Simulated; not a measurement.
**Is this AlO2 stable against decomposition?**

Method: DFT PBE, scalar-relativistic, plane waves, PAW. All cells share a 420 eV cutoff and Γ-centred k meshes spaced at most about 0.3 Å⁻¹ (about 0.25 or finer for metals, 2π included). Spin is collinear in cells that carry moments; the others ran without spin or lost their moments.

Energies over the elements count from the elements' standard structures at the same level (O₂ as a molecule), with no fitted energy shifts.

Temperature and zero-point effects are left out. The magnetic state reached may not be the lowest.

The competitors are the elements and 4 reference phases of this chemical system (from databases or known types: Al11O18, Al2O, Al2O3, AlO2), relaxed at the same level; some compounds that the Crystallography Open Database lists (AlO) aren't among them, so the margin is a lower bound.

The candidate was reached from: 4-connected net, bridging atoms on its edges, bridges bent, changed on relaxing.

```xyz
24
Lattice="-5.4253 5.4253 5.4253 5.4253 -5.4253 5.4253 5.4253 5.4253 -5.4253" Properties=species:S:1:pos:R:3 pbc="T T T"
Al    1.7139    1.7139    1.7139
Al    3.7115    3.7115   -3.7115
Al    3.7115   -3.7115    3.7115
Al   -3.7115    3.7115    3.7115
Al    3.7115    3.7115    3.7115
Al    1.7139    1.7139   -1.7139
Al    1.7139   -1.7139    1.7139
Al   -1.7139    1.7139    1.7139
O     2.7127    2.7127    2.7127
O     1.9785    1.9785    0.0000
O     1.9785    0.0000    1.9785
O     0.0000    1.9785    1.9785
O     3.4468    3.4468    5.4253
O     2.7127    2.7127   -2.7127
O     5.4253    3.4468   -3.4468
O     3.4468    5.4253   -3.4468
O     3.4468    5.4253    3.4468
O     5.4253   -3.4468    3.4468
O     2.7127   -2.7127    2.7127
O     3.4468   -3.4468    5.4253
O     5.4253    3.4468    3.4468
O    -3.4468    5.4253    3.4468
O    -3.4468    3.4468    5.4253
O    -2.7127    2.7127    2.7127
```

Task: Where does it stand against these competitors?

Result: Not stable. Its formation energy is -1.965 eV/atom. The lowest competing mixture at this composition is this:

```csv
phase,space group,source,share of atoms,ΔE_f (eV/atom)
O₂ gas,-,element,0.1667,0.000
Al2O3,R-3c (No. 167),Materials Project,0.8333,-2.978
```

The mixture lies at -2.482 eV/atom, and the candidate lies at least 0.52 eV/atom above it. The candidate matches no cell in the subsets of the Crystallography Open Database and the Materials Project at hand. Such a cell could exist only far from equilibrium. The Crystallography Open Database lists this formula in another space group (No. 62). It carries parallel moments up to 0.3 μB.
